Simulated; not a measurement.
A run. Input:

Input:
```yaml
crystal:
  lattice:
    - [4.1319956337, 0.0, 0.0]
    - [-2.0659978169, 3.5784131871, 0.0]
    - [0.0, 0.0, 8.7109317731]
  atoms:
    - { symbol: La, position: [0.3333333333, 0.6666666667, 0.2460836199] }
    - { symbol: La, position: [0.3333333333, 0.6666666667, 0.7539163801] }
    - { symbol: Si, position: [0.6666666667, 0.3333333333, 0.5] }
    - { symbol: Si, position: [0.0, 0.0, 0.0] }
    - { symbol: Si, position: [0.0, 0.0, 0.5] }
    - { symbol: Cu, position: [0.6666666667, 0.3333333333, 0.0] }
kpoints:
  mp_grid: { grid: [11, 11, 5] }
hamiltonian:
  xc: r2scan
  pseudopotentials: { kind: paw }
scf:
  occupations: { method: gaussian, width: 0.05 }
relax:
  f_tol: 0.01
  max_steps: 60
  cell: { stress_tol: 0.008 }
output: { eigenvalues: true }
```

Output (shortened):

```
Pseudopotential: La, paw, valence charge 11
Pseudopotential: Si, paw, valence charge 4
Pseudopotential: Cu, paw, valence charge 19
Functional definition: r2SCAN
Crystal: 6 atoms, lattice volume = 128.800 Å³
Basis set: ecut = 500 eV, 3289 PW (Γ), exchange–correlation on 128×128×256 points (64 copies of the dense FFT grid, shifted against one another)
Bands: 33, of which v1, the nominal top of the filled ones, is band 27 counted from 1 (26 counted from 0)
Symmetry: 12 space group operations
Space group: P-6m2 (ITA 187), of the structure as read, at distance tolerance 5.1e-5 Å
k-points: 48 of 605 (time reversal used)
SCF 1 converged in 10 iterations: F = -21082.083090 eV  dr2 = 8.11e-8
relax step   1: F+E_penalty+E_count = -21082.08308965 eV  Δ(F+E_penalty+E_count) = +0.000e0 eV  max|allowed force component| = 3.997e-2 eV/Å  Δτ_max = 0.0000 Å  P = +0.056 GPa  Ω = 128.800 Å³  (10 SCF iters, dr2 threshold 1.00e-7 eV, accepted)
Crystal: 6 atoms, lattice volume = 128.947 Å³
SCF 2 converged in 8 iterations: F = -21082.083153 eV  dr2 = 9.36e-9
relax step   2: F+E_penalty+E_count = -21082.08315282 eV  Δ(F+E_penalty+E_count) = -6.317e-5 eV  max|allowed force component| = 3.366e-2 eV/Å  Δτ_max = 0.0104 Å  P = -0.052 GPa  Ω = 128.947 Å³  energy of the carried Pulay correction = -2.999e-5 eV  (8 SCF …
Crystal: 6 atoms, lattice volume = 128.903 Å³
SCF 3 converged in 8 iterations: F = -21082.083329 eV  dr2 = 6.65e-9
relax step   3: F+E_penalty+E_count = -21082.08332929 eV  Δ(F+E_penalty+E_count) = -1.765e-4 eV  max|allowed force component| = 1.154e-4 eV/Å  Δτ_max = 0.0046 Å  P = -0.018 GPa  Ω = 128.903 Å³  energy of the carried Pulay correction = -2.101e-5 eV  (8 SCF …
Crystal: 6 atoms, lattice volume = 128.883 Å³
SCF 4 converged in 6 iterations: F = -21082.083335 eV  dr2 = 7.11e-10
relax step   4: F+E_penalty+E_count = -21082.08333476 eV  Δ(F+E_penalty+E_count) = -5.478e-6 eV  max|allowed force component| = 2.202e-4 eV/Å  Δτ_max = 0.0000 Å  P = -0.005 GPa  Ω = 128.883 Å³  energy of the carried Pulay correction = -1.699e-5 eV  (6 SCF …
Crystal: 6 atoms, lattice volume = 128.883 Å³
SCF 5 converged in 7 iterations: F = -21082.083354 eV  dr2 = 1.44e-12
relax step   5: F+E_penalty+E_count = -21082.08335409 eV  Δ(F+E_penalty+E_count) = -1.933e-5 eV  max|allowed force component| = 2.032e-4 eV/Å  Δτ_max = 0.0000 Å  P = -0.005 GPa  Ω = 128.883 Å³  stress off target by 8.25e-3 GPa  SCF on the basis re-selected at …
Crystal: 6 atoms, lattice volume = 128.876 Å³
SCF 6 converged in 7 iterations: F = -21082.083356 eV  dr2 = 1.13e-10
relax step   6: F+E_penalty+E_count = -21082.08335585 eV  Δ(F+E_penalty+E_count) = -1.758e-6 eV  max|allowed force component| = 3.069e-5 eV/Å  Δτ_max = 0.0001 Å  P = +0.000 GPa  Ω = 128.876 Å³  energy of the carried Pulay correction = +1.249e-6 eV  (7 SCF …
Crystal: 6 atoms, lattice volume = 128.876 Å³
SCF 7 converged in 7 iterations: F = -21082.083354 eV  dr2 = 1.40e-13
relax step   7: F+E_penalty+E_count = -21082.08335386 eV  Δ(F+E_penalty+E_count) = +1.992e-6 eV  max|allowed force component| = 2.930e-5 eV/Å  Δτ_max = 0.0000 Å  P = +0.000 GPa  Ω = 128.876 Å³  stress off target by 2.10e-4 GPa  SCF on the basis re-selected at …
SCF converged after 7 iterations
Stability not checked: this state was not tested for a lower state beside it, because too few of the mixer's solves of this state at the end of the SCF gave a …
Free energy (F): -21082.083354 eV
Harris-Foulkes:  -21082.083354 eV  (|F-HF|=0.00e0)
Internal energy: -21082.079480 eV  (E = F + TS)
E sigma→0 (E₀):  -21082.081417 eV
Entropy (-TS):   -0.003874 eV (-0.646 meV/atom)
Fermi energy:    11.063548 eV
--- Per-component energies (eV) ---
  E_band       = -527.294265
  E_kinetic    = 806.754127
  E_local      = -7466.960983  (includes V_loc(G=0)·N_el)
  E_nonlocal   = 651.795925
  E_hartree    = 3332.236631
  E_xc         = -505.019174
  E_vxc        = -598.058289  (∫ρ·V_xc dr)
  E_paw        = -14107.488917  (= ΣΔE_a)
  E_vpaw       = -616.572492  (= ΣTr[D̂ρ^β])
  E_aug_tail   = 0.000154  (compensation charges beyond the density's cutoff)
  E_vtau       = 31.273999  (kinetic-family band-sum trace: ∫τ·v_τ [+ j·A + Jᵃ·Aᵃ] dr)
  E_ewald      = -3793.003861
  E_core_change = -0.393382  (= ΣΔE_core)
  E_smearing   = -0.003874  (= −TS)
  E_closure    = 0.000000  (closes the sum)
  Σ components = -21082.083354   (vs F -21082.083354, Δ=0.00e0)
--- Forces (eV/Å), atoms counted from 1 ---
  atom   1  La     0.00000000     0.00000000     0.00002930
  atom   2  La     0.00000000     0.00000000    -0.00002930
  atom   3  Si     0.00000000     0.00000000     0.00000000
  atom   4  Si     0.00000000     0.00000000     0.00000000
  atom   5  Si     0.00000000     0.00000000     0.00000000
  atom   6  Cu     0.00000000     0.00000000     0.00000000
  max |Σ_I F_I| component: 1.42e-17 eV/Å
--- Stress (GPa, compression-positive) ---
        0.000210       0.000000       0.000000
        0.000000       0.000210       0.000000
        0.000000       0.000000       0.000185
  P = ⅓ Tr σ = 0.0002 GPa (0.002 kbar)
--- Band table (eV; the first three rows and the last of 48) ---
  k-point 0: bands = ["-105.6484", "-61.4734", "-61.4734", "-61.4142", "-22.3984", "-22.3825", "-6.2001", "-5.7354", "-5.4916", "-5.4916", "-5.4615", "-5.4615", "-0.3216", "2.6790", "6.6181", "7.1833", "7.1833", "7.8638", "7.9198", "7.9198", "8.2393", …
  k-point 1: bands = ["-105.6484", "-61.4734", "-61.4734", "-61.4142", "-22.3969", "-22.3840", "-6.1611", "-5.7830", "-5.4887", "-5.4887", "-5.4643", "-5.4643", "-0.2805", "2.6010", "6.7738", "7.1866", "7.1866", "7.9064", "7.9064", "7.9158", "8.2553", …
  k-point 2: bands = ["-105.6484", "-61.4734", "-61.4734", "-61.4142", "-22.3930", "-22.3880", "-6.0593", "-5.8987", "-5.4812", "-5.4812", "-5.4719", "-5.4719", "-0.2112", "2.4764", "7.0418", "7.1921", "7.1921", "7.8870", "7.8870", "8.1439", "8.2790", …
  k-point 47: bands = ["-105.6484", "-61.4735", "-61.4734", "-61.4142", "-22.3399", "-22.3358", "-5.9462", "-5.9122", "-5.8277", "-5.8027", "-5.7951", "-5.7117", "1.9640", "2.5417", "3.7498", "6.0206", "6.6395", "7.6010", "7.7625", "7.9632", "8.0302", …
--- Relaxed structure (5 steps of the walk, 5 accepted, 2 SCFs on fresh bases) ---
  F+E_penalty+E_count = -21082.08335386 eV   max|allowed force component| = 2.930e-5 eV/Å   (the final SCF, on the basis selected at the relaxed cell)
  cell:  # Å, volume = 128.8764 Å³
    - [4.131093013689096, 2.8861371944429423e-11, 0.0]
    - [-2.0655465068695418, 3.5776314952367416, 0.0]
    - [1.3117743673975062e-19, 0.0, 8.71992389356365]
  atoms:
    - { symbol: La, position: [0.3333333333333333, 0.6666666666666666, 0.24676355966411406] }
    - { symbol: La, position: [0.3333333333333333, 0.6666666666666666, 0.7532364403358858] }
    - { symbol: Si, position: [0.6666666666666667, 0.33333333333333326, 0.5] }
    - { symbol: Si, position: [0.0, 0.0, 0.0] }
    - { symbol: Si, position: [0.0, 0.0, 0.5] }
    - { symbol: Cu, position: [0.6666666666666667, 0.33333333333333326, 0.0] }
```

Cost: about 6 core-minutes (a rough figure) on shared cores.

The workflow started from a Materials Project entry (that database holds measured and hypothetical structures alike); the Crystallography Open Database copy checked does not list it. With Si and Cu taken as one species the cell has the higher symmetry P6/mmm, so it may be an ordered model of a mixed-site phase. Whether it is the stable phase at ambient conditions was not checked. Symmetry was held in the r²SCAN relaxation; whether a distortion lowers the energy is not shown. No spin polarisation was allowed. Scalar-relativistic: spin–orbit coupling is off unless named, which matters more the heavier the elements.

Potentials: the later of the program's two PAW sets.

The program is a plane-wave DFT code.
